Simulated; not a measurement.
BaTiO₃ (cubic perovskite, space group No. 221), a = b = c = 3.994 Å, α = β = γ = 90.00°.

This is the r²SCAN-relaxed structure.

Task: All from plane-wave PAW r²SCAN, unless another level is named. Estimate the Bader charges.

Result: Ba +1.57, Ti +2.32, O -1.30 e.

Space group Pm-3m (cubic perovskite). This is a known high-temperature phase of the composition, computed here at zero pressure and temperature. The r²SCAN relaxation kept the symmetry of its start; its stability against distortions is not shown here. The run is not spin-polarised. Scalar-relativistic: spin–orbit coupling is off unless named, which matters more the heavier the elements.

Potentials: the later of the program's two PAW sets.
